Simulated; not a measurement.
MgTe (P6_3mc), relaxed and computed with several functionals (plane waves, PAW).

| functional | a (Å) | c (Å) | V (Å³/atom) | gap (eV) | B₀ by P(V) fit (GPa) |
|---|---|---|---|---|---|
| HSE06 | 4.576 | 14.899 | 33.77 | 3.29 | 37.0 |
| PBE | 4.606 | 15.012 | 34.48 | 2.35 | 33.9 |
| LDA | 4.506 | 14.689 | 32.29 | 2.40 | 38.7 |

Built on a structure type that need not be the filed one of that space group: MgTe, P6_3mc (Mg on 2a, Mg on 2b, Te on 2a, Te on 2b). Standing as an ambient phase not checked: MgTe, P6_3mc (Mg on 2a, Mg on 2b, Te on 2a, Te on 2b). All cells were relaxed under the symmetry of their starts (and spin orders); stability against distortions was not tested throughout. Spin–orbit coupling is left out wherever it is not named.

Potentials: the later of the program's two PAW sets.

The program is a plane-wave DFT code.
